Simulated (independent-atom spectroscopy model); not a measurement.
Model calculation of the refractive index n = 1 − δ + i β from Henke atomic scattering factors, independent atoms; the tables cover 30 eV to 30 keV.

The intended calculation: Zn₃S₂O₉, density 3.897 g/cm³, photon energy 17479.3 eV.

Question: This was typed. What does the program do?

```yaml
formula: Zn3S2O9
density: 3.897   # g/cm3
photon_energy: 5   # eV
```

Answer: It refuses the input: photon energy outside the tables. The typed 5 eV is below 30 eV. The sound input gives δ = 2.558e-06 and β = 6.139e-08.
